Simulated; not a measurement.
Na2Te:
```
Na2Te
1.0
    0.00000     3.63933     3.63933
    3.63933     0.00000     3.63933
    3.63933     3.63933     0.00000
Na Te
2 1
Direct
  0.25000   0.25000   0.25000
  0.75000   0.75000   0.75000
  0.00000   0.00000   0.00000
```

Relaxed with r²SCAN. Special points in fractions of this cell's reciprocal vectors: Γ (0.000, 0.000, 0.000); X (0.500, 0.000, 0.500); U (0.625, 0.250, 0.625); K (0.375, 0.375, 0.750); L (0.500, 0.500, 0.500); W (0.500, 0.250, 0.750).

Problem. List the band energies nearest the valence-band maximum at these points for the unnamed program at the r²SCAN level (PAW).

Solution. In eV from the valence-band maximum; about four levels below and three above (degenerate sets whole), none deeper than 8.9 eV; points with the same levels are listed once.

| k | below | above |
|---|---|---|
| Γ | 0.00 0.00 0.00 | 2.67 6.32 6.32 6.32 |
| X | -1.64 -0.60 -0.60 | 3.39 4.77 8.63 |
| U | -1.40 -1.09 -0.47 | 4.02 5.61 7.51 |
| L | -1.79 -0.19 -0.19 | 4.15 5.97 5.97 |
| W | -1.19 -1.19 -0.72 | 4.46 6.31 6.40 6.40 |

Space group Fm-3m (anti-fluorite). The workflow started from a Materials Project entry (that database holds measured and hypothetical structures alike); the Crystallography Open Database files this formula in space group No. 225, but the cells were not matched. Its standing as an ambient phase is unchecked. Symmetry was held in the r²SCAN relaxation; whether a distortion lowers the energy is not shown. Spin–orbit coupling is left out wherever it is not named.

Potentials: the later of the program's two PAW sets.
